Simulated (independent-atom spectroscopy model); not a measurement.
**X-ray fluorescence of YbB₆**

Material: YbB₆, density 5.55 g/cm³ (from a cell in the Crystallography Open Database). Calculated with the Sherman equation for a thick sample under monochromatic light: primary fluorescence only, ideal detector. Only a fixed set of main lines is modelled (Kα, Kβ; from Sc Lℓ, Lη, Lα, Lβ1-4,6,15, Lγ1-3; from Gd Mα and Mβ, which are rough), and Siegbahn partners within 80 eV are merged at their weighted mean. Lines under 1 keV or 0.3 % are left out.

Conditions: 17.479 keV photons, incidence 45°, take-off 45° from the surface.

| energy (keV) | assignment | relative intensity | depth (μm) |
| --- | --- | --- | --- |
| 1.522 | Yb Mα1,2 | 2.8 | 1.1 |
| 1.570 | Yb Mβ | 0.32 | 0.46 |
| 6.545 | Yb Lℓ | 3.5 | 5.5 |
| 7.411 | Yb Lα1,2 | 100.0 | 6.8 |
| 7.580 | Yb Lη | 1.7 | 7.1 |
| 8.313 | Yb Lβ4 | 13.5 | 8.3 |
| 8.402 | Yb Lβ1 | 74.4 | 8.4 |
| 8.456 | Yb Lβ6 | 1.3 | 8.5 |
| 8.537 | Yb Lβ3 | 18.7 | 8.6 |
| 8.757 | Yb Lβ2,15 | 22.3 | 9.0 |
| 9.780 | Yb Lγ1 | 9.1 | 5.7 |
| 10.121 | Yb Lγ2,3 | 4.5 | 4.8 |

The depth is the 1/e sampling depth of each line in this geometry.

No peak is listed for B: its lines are not excited, lie outside the range or fall under the cut.
